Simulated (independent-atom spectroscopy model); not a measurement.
X-ray reflectivity of W / CoSi₂ / WS₂ / ZrO₂ / Si

Simulated: specular X-ray reflectivity by Parratt recursion with Névot-Croce roughness and Henke factors; no beam divergence or background; θ is the grazing angle of incidence, not 2θ. Photon energy 6930.3 eV; layers from the top.

```tsv
layer	density (g/cm³)	thickness (nm)	roughness of its top (nm)
W	17.39	4.91	0.57
CoSi₂	4.7	3.12	0.96
WS₂	6.73	2.26	0.19
ZrO₂	5.46	3.67	0.75
Si	2.33	substrate	0.91
```

(θ (°), log₁₀ R): (0.100, -0.02), (0.150, -0.03), (0.200, -0.03), (0.250, -0.05), (0.300, -0.06), (0.350, -0.09), (0.400, -0.13), (0.450, -0.20), (0.500, -0.32), (0.550, -0.45), (0.600, -0.53), (0.650, -0.60), (0.700, -0.71), (0.750, -0.85), (0.800, -1.04), (0.850, -1.25), (0.900, -1.46), (0.950, -1.67), (1.000, -1.88), (1.050, -2.16), (1.100, -2.52), (1.150, -2.98), (1.200, -3.16), (1.250, -2.96), (1.300, -2.80), (1.350, -2.76), (1.400, -2.81), (1.450, -2.91), (1.500, -3.04), (1.550, -3.16), (1.600, -3.25), (1.650, -3.32), (1.700, -3.40), (1.750, -3.50), (1.800, -3.60), (1.850, -3.70), (1.900, -3.77), (1.950, -3.83), (2.000, -3.90), (2.050, -4.00), (2.100, -4.14), (2.150, -4.32), (2.200, -4.53), (2.250, -4.74), (2.300, -4.87), (2.350, -4.89), (2.400, -4.85), (2.450, -4.80), (2.500, -4.77), (2.550, -4.77)

The reflectivity stays below one half from 0.5° on. Away from its ends the grid shows 2 minima deeper than 0.02 in log₁₀ R, and log₁₀ R is -4.8 at 2.55°.
